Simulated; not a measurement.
hypothetical PdGe (rock salt)

```yaml
crystal:
  lattice:
    - [0.00000, 2.56412, 2.56412]
    - [2.56412, 0.00000, 2.56412]
    - [2.56412, 2.56412, 0.00000]
  atoms:
    - { symbol: Ge, position: [0.00000, 0.00000, 0.00000] }
    - { symbol: Pd, position: [0.50000, 0.50000, 0.50000] }
```

Scan: atom 1 (Ge, nearest neighbour Pd at 2.564 Å; its periodic images, 3.6 Å or more away, move with it) is displaced towards the nearest neighbour, direction (-1.000, 0.000, 0.000) in Cartesian axes, by s. The other atoms stay.

All values below come from PBEsol (plane waves to 420 eV, PAW, scalar-relativistic). k mesh 13×13×13 (Γ-centred), Fermi-Dirac smearing 0.05 eV. The energy includes the smearing's −TS. Stress and pressure are positive under compression. With partly filled bands, energies and forces of such displacements shift with the k mesh and the smearing. F∥ is the force on the atom along that direction. PdGe is run without spin polarisation. PdGe was placed on the rocksalt prototype; in this space group it isn't among the measured cells at hand, so it is a hypothetical phase, unless it forms under other conditions; the measured ambient cells at hand have space group No. 62. PdGe was relaxed with its symmetry unable to fall. The zero of ΔE is the undisplaced structure.

```
s (Å)   ΔE (meV/cell)  F∥ (eV/Å)  P (GPa)
------  -------------  ---------  -------
-0.260            123      1.250      4.0
-0.208             70      0.825      2.5
-0.156             35      0.515      1.4
-0.104             14      0.295      0.6
-0.052              3      0.136      0.2
0.000               0      0.000      0.0
0.052               3     -0.136      0.2
0.104              14     -0.295      0.6
0.156              35     -0.515      1.4
0.208              70     -0.825      2.5
0.260             123     -1.250      4.0
```

Key numbers:

The energy at s = 0.260 Å comes out as 123 meV/cell, the force along the line at s = -0.260 Å is 1.25 eV/Å and the force constant k = d²E/ds² at s = 0 (finite differences) comes out as 2.53 eV/Å². The zone-centre optical wavenumber from k is 126 cm⁻¹. Symmetry of the curve: even: the same for both signs. Shape of the curve: a single well with its minimum at or next to zero displacement. Harmonic estimate at the end of the scan: ½ks² = 86 meV/cell against the computed 123 meV/cell, so the well is stiffer than harmonic there.

(A displaced cell: forces are minus the slopes of the energy, force constants its curvatures, and phonons follow from these.)
